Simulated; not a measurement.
TiSi2 in space group Cmcm (No. 63; Ti on 4c, Si on 4c, Si on 4c) at seven volumes, plane-wave PAW PBEsol, shape and atoms relaxed at each. One row is withheld.

```csv
V (Å³/atom),P (GPa)
12.653,15.90
13.070,9.75
13.487,4.51
13.904,0.01
14.321,?
14.738,-7.02
15.156,-9.82
```

Problem. Fit the shown pressures and predict the withheld one.

Solution. Third-order Birch–Murnaghan: P = (3/2)B₀(x^(7/2) − x^(5/2))[1 + (3/4)(B′ − 4)(x − 1)] with x = (V₀/V)^(2/3). Least squares on the six rows gives V₀ = 13.907 Å³/atom, B₀ = 137.3 GPa, B′ = 4.30. At V = 14.321, x = 0.9806 and P = -3.78 GPa. The run itself gave -3.80 GPa.

The cell was relaxed with PBEsol under the symmetry of its start. No spin polarisation was allowed.

Potentials: the earlier of the program's two PAW sets. The files were generated under PBE; for other functionals the program regenerates the frozen cores, and for LDA and PBEsol the local potential too.
